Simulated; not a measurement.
AgPtO3: a bulk modulus from differences

The structure comes from a generated guess, relaxed at this level; another structure or a mixture of phases may lie lower.

Computed with an electronic-structure code, DFT PBE, scalar-relativistic, plane waves, PAW. Settings of the last relaxation (10-atom cell): 420 eV, 6×6×10 k points, Gaussian smearing of 0.10 eV, no spin polarisation.

```yaml
crystal:
  lattice:
    - [3.67338, -5.37725, 0.00000]
    - [3.67338, 5.37725, 0.00000]
    - [0.00000, 0.00000, 3.15618]
  atoms:
    - { symbol: Ag, position: [0.00000, 0.00000, 0.00000] }
    - { symbol: Ag, position: [0.50000, 0.50000, 0.00000] }
    - { symbol: Pt, position: [0.00000, 0.50000, 0.50000] }
    - { symbol: Pt, position: [0.50000, 0.00000, 0.50000] }
    - { symbol: O, position: [0.07804, 0.34612, 0.00000] }
    - { symbol: O, position: [0.34612, 0.07804, 0.00000] }
    - { symbol: O, position: [0.33044, 0.66956, 0.50000] }
    - { symbol: O, position: [0.66956, 0.33044, 0.50000] }
    - { symbol: O, position: [0.92196, 0.65388, 0.00000] }
    - { symbol: O, position: [0.65388, 0.92196, 0.00000] }
```

The cell was set to several volumes, with shape and atoms relaxed at each where symmetry leaves them free. Pressure is positive in compression, and energies count from the lowest row. No row has a gap on its mesh.

```tsv
row	V (Å³/atom)	P (GPa)	ΔE (meV/atom)
1	10.972	26.91	110.6
2	11.346	?	?
3	11.720	11.07	24.1
4	12.095	5.02	5.6
5	12.469	0.00	0.0
6	12.843	-4.10	5.1
7	13.217	-7.36	18.7
8	13.715	-10.55	47.1
```

Problem. Find B = −V·ΔP/ΔV from rows 4 and 6 and from rows 1 and 3, and from the two its slope B′ and its value B0 at zero pressure.

Solution. Rows 4 and 6 give −(12.095 + 12.843)/2 × (-4.10 − (5.02))/(12.843 − 12.095) = 152.0 GPa at a mean pressure of 0.46 GPa. Rows 1 and 3 give −(10.972 + 11.720)/2 × (11.07 − (26.91))/(11.720 − 10.972) = 240.3 GPa at a mean pressure of 18.99 GPa. So B′ = (240.3 − 152.0)/(18.99 − (0.46)) = 4.77 and B0 = 152.0 − 4.77 × (0.46) = 149.8 GPa. A third-order Birch–Murnaghan fit to all the energies gives B0 = 149.1 GPa and B′ = 5.6.

Problem. Estimate the pressure and energy of row 2.

Solution. From row 5, V0 = 12.469 × (1 + (0.00)/149.8) = 12.469 Å³/atom. Murnaghan's form P = (B0/B′)·[(V0/V)^B′ − 1] gives (149.8/4.77) × [(12.469/11.346)^4.77 − 1] = 17.86 GPa; the computed pressure is 18.31 GPa, so the estimate is off by -0.45 GPa. The work of compression from row 3, with the mean of the two pressures, gives ΔE = 24.1 + (17.86 + 11.07)/2 × (11.720 − 11.346)/160.2 × 1000 = 57.9 meV/atom (1 eV/Å³ = 160.2 GPa); the computed value is 58.1 meV/atom.

These runs have no spin–orbit coupling, which can matter for Pt. All volumes keep the k mesh of the relaxed cell. A later test with randomly moved atoms came back to the same energy, though modes that don't fit the test's cell weren't probed.

Wall time of the runs with 10 atoms in the input, where recorded: PBE cell relaxation (2 runs), 36 s to 6.4 min each; PBE fixed-volume relaxation (7 runs), 2.5 to 5.1 min each. They ran on one thread of Arm Neoverse V1. Launch command: `dft run input.yaml --threads 1 --pin off --max-ram 2560MiB --backend cpu --events-out ev --progress --plain --runs-dir out`. The times give a sense of scale, and aren't a controlled comparison. The hosts were shared, and the program was a development build.
